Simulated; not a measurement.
## NiIr3 and its competing phases

All numbers below come from DFT PBE, scalar-relativistic, plane waves, PAW. Settings: cutoff 420 eV, Γ-centred meshes spaced at most about 0.3 Å⁻¹, and about 0.25 Å⁻¹ or finer for metals (2π included), Gaussian smearing. No spin polarisation.

Formation energies are uncorrected and refer to the elements' standard structures at the same level.

These are static total energies at zero pressure. Spin–orbit coupling, which can matter for Ir, is left out. Spin polarisation was left out, though Ni can carry moments; a magnetic state may lie lower.

The competitors are the elements and 2 reference phases of this chemical system (from databases or known types: NiIr, NiIr3), relaxed at the same level; other known phases may be missing.

The candidate was reached from: a relaxed cell, shaken at random and relaxed again.

```cif
data_structure
_symmetry_space_group_name_H-M 'Cmmm'
_symmetry_Int_Tables_number 65
_cell_length_a 4.0162
_cell_length_b 9.7006
_cell_length_c 3.5289
_cell_angle_alpha 90.000
_cell_angle_beta 90.000
_cell_angle_gamma 90.000
_cell_volume 137.48
loop_
_atom_site_label
_atom_site_type_symbol
_atom_site_symmetry_multiplicity
_atom_site_Wyckoff_symbol
_atom_site_fract_x
_atom_site_fract_y
_atom_site_fract_z
_atom_site_occupancy
Ni1 Ni 2 d 0.00000 0.00000 0.50000 1
Ir1 Ir 4 j 0.00000 0.31817 0.50000 1
Ir2 Ir 2 b 0.50000 0.00000 0.00000 1
```

Question: Where does it stand against these competitors?

Answer: Not stable. Its formation energy is 0.665 eV/atom. The lowest competing mixture at this composition is this:

| phase | space group | source | share of atoms | ΔE_f (eV/atom) |
| --- | --- | --- | --- | --- |
| Ni | - | element | 0.2500 | -0.0004 |
| Ir | - | element | 0.7500 | 0.000 |

The lowest database cell of Ni (-0.0004) lies slightly below the reference, hence the non-zero entry.

The mixture lies at 0.000 eV/atom, and the candidate lies 0.67 eV/atom above it. The candidate matches no cell in the subsets of the Crystallography Open Database and the Materials Project at hand. The margin is far too high for a likely synthesis.
